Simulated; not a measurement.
CdS:
```xyz
2
Lattice="0.0000 2.6696 2.6696 2.6696 0.0000 2.6696 2.6696 2.6696 0.0000" Properties=species:S:1:pos:R:3 pbc="T T T"
Cd     0.0000     0.0000     0.0000
S      2.6696     2.6696     2.6696
```

Relaxed with LDA.

### Question
Decompose the optical modes at the zone centre into irreducible representations, and say which are infrared and Raman allowed.

### Answer
Point group m-3m: Γ_opt = T1u. Infrared: T1u. Raman: none.

### Question
Assign frequencies (DFPT, the unnamed program at the LDA level (PAW)).

### Answer
T1u 153 cm⁻¹.

Space group Fm-3m (rock salt). This is a known high-pressure phase of the composition, computed here at zero pressure and temperature. The cell was relaxed with LDA under the symmetry of its start; of distortions, only those at the zone centre were tested. A small band overlap can be real or an error of a semilocal functional. As this level gives no gap, phonon frequencies hold no LO–TO term and depend on the k-mesh and smearing (Fermi–Dirac, 0.1 eV here).

Potentials: the later of the program's two PAW sets.
